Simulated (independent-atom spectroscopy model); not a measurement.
**Data sheet for ZrH₆O₂F₆ from an independent-atom model**

Density 2.729 g/cm³ (from a DFT-relaxed cell); formula mass 243 g/mol; mass fractions Zr 37.5 %, H 2.5 %, O 13.2 %, F 46.9 %.

**Neutron scattering length density.** Computed from tabulated neutron scattering lengths and cross sections; absorption goes as the wavelength, and magnetic scattering is left out.

Wavelength 4 Å, hydrogen as the natural mixture.

```
Scattering length density                                : 2.04 × 10⁻⁶ Å⁻²
Critical q                                               : 0.0101 Å⁻¹
Absorption coefficient                                   : 0.0336 cm⁻¹
Incoherent coefficient                                   : 3.25 cm⁻¹
N × coherent cross section (no crystal structure)        : 0.335 cm⁻¹
1/e length, absorption and incoherent                    : 3.04 mm
X-ray scattering length density at Cu Kα (rₑNΣf₁, Henke) : 22.2 × 10⁻⁶ Å⁻²
```

**Ion backscattering.** Simulated ion backscattering from a thin film (Rutherford cross sections with L'Ecuyer screening, mean atomic weights, no energy loss or resonances); ideal resolution, and atoms about as light as the ion give no peak.

Conditions: 2 MeV ⁴He ions, scattering angle 150°.

| energy (keV) | assignment | relative intensity | kinematic factor | cross section (b/sr) |
| --- | --- | --- | --- | --- |
| 770 | O | 7.2 | 0.3848 | 0.0850 |
| 900 | F | 28.3 | 0.4498 | 0.111 |
| 1698 | Zr | 100.0 | 0.8489 | 2.36 |
